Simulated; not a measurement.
An input:

Input:
```yaml
crystal:
  lattice:
    - [3.0111886619, 0.0, 0.0]
    - [-1.5055943309, 2.6077658768, 0.0]
    - [0.0, 0.0, 9.7989439338]
  atoms:
    - { symbol: O, position: [0.0, 0.0, 0.6462515367] }
    - { symbol: Ti, position: [0.3333333333, 0.6666666667, 0.739370724] }
    - { symbol: C, position: [0.6666666667, 0.3333333333, 0.8726627893] }
    - { symbol: Ti, position: [0.0, 0.0, 0.0] }
    - { symbol: C, position: [0.3333333333, 0.6666666667, 0.1273372107] }
    - { symbol: Ti, position: [0.6666666667, 0.3333333333, 0.260629276] }
    - { symbol: O, position: [0.0, 0.0, 0.3537484633] }
kpoints:
  mp_grid: { grid: [16, 16, 5] }
  band_path:
    path:
      - [[0.0, 0.0, 0.0], [0.5, 0.0, 0.0], [0.3333333333, 0.3333333333, 0.0], [0.0, 0.0, 0.0], [0.0, 0.0, 0.5], [0.5, 0.0, 0.5], [0.3333333333, 0.3333333333, 0.5], [0.0, 0.0, 0.5]]  # Γ-M-K-Γ-A-L-H-A
      - [[0.5, 0.0, 0.5], [0.5, 0.0, 0.0]]  # L-M
      - [[0.3333333333, 0.3333333333, 0.5], [0.3333333333, 0.3333333333, 0.0]]  # H-K
    npoints: 12
basis: { xc_grid: 2 }
hamiltonian:
  xc: pbe
  dispersion: d3bj
  pseudopotentials: { kind: paw }
scf:
  n_extra_bands: 14
  convergence: { dr2_threshold: 0.0000000001 }
  occupations: { method: gaussian, width: 0.05 }
checkpoint: { write: metal.run }
output:
  forces: true
  stress: true
  eigenvalues: true
  cutoff_correction: 700 eV
  dos:
    e_range: [-15.0, 12.0]
    de: 0.05
    nscf_kmesh: { grid: [24, 24, 7] }
    projected: { site_lists: { cell: [C, O, Ti] } }
```

**Question.** How many symmetry operations and irreducible k-points will the run report?

**Answer.** 12 operations, 132 of 1280 k-points.

**Question.** With a cutoff of 420 eV, how many plane waves at Γ?

**Answer.** 1461.

It took around 90 core-seconds (rough) on shared server cores.

Space group P-3m1. The start of the workflow was typed in or built on a structure type; neither database checked (COD, Materials Project) lists it. Its standing as an ambient phase is unchecked. Symmetry was held in the PBE+D3(BJ) relaxation; whether a distortion lowers the energy is not shown. No spin polarisation was allowed. Without spin polarisation and U, an open-shell compound can come out a false metal.

Potentials: the later of the program's two PAW sets.

The program is a plane-wave DFT code.
